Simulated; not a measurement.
The relaxed structure here is a generated cell of Zr: the first start was made by a random draw of sites in a space group, and the end was not matched to a known phase here, so it may be hypothetical. Known forms of Zr include space group No. 194.

A relaxed structure of Zr. Level of theory: PBE (plane waves to 420 eV, PAW, scalar-relativistic).

```xyz
3
Lattice="2.9975 0.0000 0.0000 0.0000 4.9567 0.0000 0.0000 0.0000 5.5163" Properties=species:S:1:pos:R:3 pbc="T T T"
Zr     1.4988     2.4783     0.0000
Zr     0.0000     0.0000     2.7581
Zr     1.4988     2.4783     2.7581
```

Determine the symmetry and give the standard cell with its independent sites.

Space group Pmmm (No. 47); a = 2.998 Å, b = 4.957 Å, c = 5.516 Å, α = β = γ = 90.00°

| atom | site | symmetry | x | y | z |
|---|---|---|---|---|---|
| Zr | 1f | mmm | 0.5000 | 0.5000 | 0.0000 |
| Zr | 1c | mmm | 0.0000 | 0.0000 | 0.5000 |
| Zr | 1h | mmm | 0.5000 | 0.5000 | 0.5000 |

Give the shortest distances between elements (the closest pairs, up to four, under 3.6 Å).

Zr–Zr 2.76 Å.

The volume per atom is 27.32 Å³ and the density is 5.54 g/cm³. The band gap comes out as no gap (metallic) and the density of states at the Fermi level is about 1.2 states/eV/atom (0.05 eV Fermi–Dirac broadening, 15×10×9 k-mesh).

No spin polarisation in the result.

The run could not lower the symmetry of its start; a shaken copy of this end point relaxes with PBE to Cmcm (No. 63), 0.79 eV/atom lower.
